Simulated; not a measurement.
GdBr3:
```
GdBr3
1.0
    3.64787     6.30054     0.00000
   -3.64787     6.30054     0.00000
   -2.37607     0.00000     6.64211
Gd Br
2 6
Direct
  0.16654   0.16654   0.00000
  0.83346   0.83346   0.00000
  0.78392   0.21608   0.75490
  0.21608   0.78392   0.24510
  0.93770   0.42139   0.24082
  0.06230   0.57861   0.75918
  0.42139   0.93770   0.75918
  0.57861   0.06230   0.24082
```
The run started spin-polarised and ended ferromagnetic.

Relaxed with r²SCAN. Special points in fractions of this cell's reciprocal vectors: Γ (0.000, 0.000, 0.000); Y (0.500, 0.500, 0.000); M (0.500, 0.500, 0.500); A (0.000, 0.000, 0.500); L2 (0.000, 0.500, 0.500); V2 (0.000, 0.500, 0.000).

### Question
List the band energies nearest the valence-band maximum at these points for plane-wave PAW r²SCAN.

### Answer
In eV from the valence-band maximum; about four levels below and three above (degenerate sets whole), none deeper than 8.9 eV; points with the same levels are listed once.

```csv
k,below,above
Γ ↑,-0.31 -0.17 -0.16 0.00,4.68 4.73 4.75
Y ↑,-0.40 -0.35 -0.34 -0.07,4.10 4.43 4.78
M ↑,-0.48 -0.41 -0.27 -0.22,4.29 4.33 4.60
A ↑,-0.34 -0.29 -0.24 -0.23,4.57 4.71 4.76
L2 ↑,-0.44 -0.31 -0.21 -0.20,4.16 4.32 4.66
V2 ↑,-0.52 -0.33 -0.30 -0.17,4.32 4.39 4.74
Γ ↓,-0.36 -0.36 -0.35 -0.20,3.39 3.41 3.41
Y ↓,-0.46 -0.40 -0.40 -0.18,3.41 3.42 3.42 3.43
M ↓,-0.53 -0.44 -0.36 -0.28,3.40 3.42 3.42 3.43
A ↓,-0.43 -0.41 -0.38 -0.33,3.38 3.41 3.41
L2 ↓,-0.55 -0.34 -0.29 -0.27,3.40 3.41 3.42 3.42
V2 ↓,-0.54 -0.45 -0.35 -0.28,3.40 3.42 3.42 3.43
```

Space group C2/m. The first step of the workflow began from a Materials Project structure, measured or hypothetical; the Crystallography Open Database files this formula in space group No. 12, but the cells were not matched. Its standing as an ambient phase is unchecked. Symmetry was held in the r²SCAN relaxation; whether a distortion lowers the energy is not shown. Magnetic state: ferromagnetic, one of 5 collinear orders compared on coarse meshes, and not the lowest: with the two Gd moments of this cell antiparallel, the energy is very slightly lower and the gap wider (3.51 against 3.38 eV). Caveat: open 4f shells can settle in a state that is not the lowest. Other orbital occupations within this spin state were not tried. No Hubbard U is applied. A crystal of weakly bound layers computed without a dispersion correction: the cell and the soft elastic constants depend strongly on that. Scalar-relativistic: spin–orbit coupling is off unless named, which matters more the heavier the elements.

Potentials: the later of the program's two PAW sets.
